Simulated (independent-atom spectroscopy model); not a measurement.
# X-ray reflectivity of AlN / ZrN / InP

Calculated: specular X-ray reflectivity by Parratt recursion with Névot-Croce roughness and Henke factors; no beam divergence or background; θ is the grazing angle of incidence, not 2θ. Photon energy 8047.8 eV; layers from the top.

```
layer  density (g/cm³)  thickness (nm)  roughness of its top (nm)
  AlN             2.84            5.63                       0.86
  ZrN             6.37            4.34                       0.26
  InP             4.81       substrate                       0.72
```

(θ (°), log₁₀ R): (0.100, -0.01), (0.150, -0.01), (0.200, -0.02), (0.250, -0.04), (0.300, -0.20), (0.350, -0.77), (0.400, -1.32), (0.450, -1.88), (0.500, -2.28), (0.550, -2.32), (0.600, -2.27), (0.650, -2.28), (0.700, -2.36), (0.750, -2.51), (0.800, -2.70), (0.850, -2.94), (0.900, -3.21), (0.950, -3.49), (1.000, -3.76), (1.050, -4.01), (1.100, -4.23), (1.150, -4.41), (1.200, -4.51), (1.250, -4.47), (1.300, -4.36), (1.350, -4.26), (1.400, -4.19), (1.450, -4.17), (1.500, -4.19), (1.550, -4.25), (1.600, -4.33), (1.650, -4.44), (1.700, -4.57), (1.750, -4.70), (1.800, -4.84), (1.850, -4.96), (1.900, -5.06), (1.950, -5.14), (2.000, -5.19), (2.050, -5.23), (2.100, -5.25), (2.150, -5.28), (2.200, -5.30), (2.250, -5.33), (2.300, -5.36), (2.350, -5.40), (2.400, -5.45), (2.450, -5.50), (2.500, -5.56), (2.550, -5.61), (2.600, -5.67), (2.650, -5.72), (2.700, -5.78), (2.750, -5.83), (2.800, -5.88), (2.850, -5.93), (2.900, -5.98), (2.950, -6.03), (3.000, -6.08), (3.050, -6.12)

The reflectivity stays below one half from 0.35° on. Away from its ends the grid shows 2 minima deeper than 0.02 in log₁₀ R, and log₁₀ R is -6.1 at 3.05°.
